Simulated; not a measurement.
**PaIr in the CsCl-type structure**

Computed with an electronic-structure code (plane waves, PAW, 420 eV cutoff): PBEsol, scalar-relativistic, collinear spin, 10×10×10 k-mesh, Gaussian smearing of 0.05 eV. The datasets are the program's generated set soft_2.

```
CELL_PARAMETERS angstrom
3.41265 0.00000 0.00000
0.00000 3.41265 0.00000
0.00000 0.00000 3.41265
ATOMIC_POSITIONS crystal
Pa 0.00000 0.00000 0.00000
Ir 0.50000 0.50000 0.50000
```

This is a trial structure made by placing the elements on a prototype's sites, so it needn't be the stable form.

Magnetic state: non-magnetic, site spin moments none.

Cell and atoms are those of this level's equilibrium.

Path: Γ–X–M–Γ–R–X | R–M, with Γ = (0.000, 0.000, 0.000), X = (0.000, 0.500, 0.000), M = (0.500, 0.500, 0.000), R = (0.500, 0.500, 0.500) in reciprocal vectors of the calculation's cell.

Question: Is it a metal or an insulator, and if it has a gap, where are the band edges on this path?

Answer: A metal: bands cross the Fermi level.

Levels between -6 and 6 eV from the Fermi level at the path's named points (both spins alike):
```tsv
point	below E_F (eV)	above E_F (eV)
Γ	-5.56 -5.56 -2.56 -2.56 -2.56	0.63 0.63 0.63 0.98 0.98 0.98 1.29 1.93 1.93
X	-4.60 -3.44 -3.07 -2.71 -2.66 -2.66 -1.29 -1.18	1.42 1.42 1.51 1.51 1.74 1.84 2.19 2.19 2.38 5.95
M	-5.00 -3.93 -3.93 -1.02 -0.82 -0.12 -0.12	0.71 0.97 0.97 1.70 1.85 2.86 4.26 4.26
R	-2.73 -2.73 -2.73 -2.20 -2.20 -2.20 -1.46 -0.94 -0.94	0.91 0.91 0.91 1.54 1.54 1.54 5.34
```

Spin–orbit coupling, which matters for such heavy elements, is left out. The starting moments died out; a magnetic state reached from other starts isn't excluded.

Time and hardware: the run behind this (2 atoms in its input, 2 SCF iterations) needed 8.7 s (wall time) on 4 threads (processor not recorded). The program was a development build.
